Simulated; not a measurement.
Input:

BaO:
```yaml
crystal:
  lattice:
    - [0.00000, 2.77191, 2.77191]
    - [2.77191, 0.00000, 2.77191]
    - [2.77191, 2.77191, 0.00000]
  atoms:
    - { symbol: Ba, position: [0.00000, 0.00000, 0.00000] }
    - { symbol: O, position: [0.50000, 0.50000, 0.50000] }
```

This is the r²SCAN-relaxed structure.

Q: All from r²SCAN (plane waves, PAW), unless another level is named. Give the band gap.

A: 2.38 eV (direct).

Q: And the hole effective mass with spin–orbit coupling?

A: 0.45, 2.4, 2.4 mₑ (principal values).

Q: What about the hole effective mass?

A: 0.42, 3.6, 3.6 mₑ (principal values).

Q: What about the electron effective mass with spin–orbit coupling?

A: 0.39, 0.39, 1.2 mₑ (principal values).

Q: And the valence-band maximum?

A: at X.

Q: What about the weight of the valence-edge state by species (Voronoi cells)?

A: O 87 %, Ba 13 %.

Space group Fm-3m (rock salt). Symmetry was held in the r²SCAN relaxation; phonons on a q-mesh show no instability. Scalar-relativistic: spin–orbit coupling is off unless named, which matters more the heavier the elements.

Potentials: the later of the program's two PAW sets.
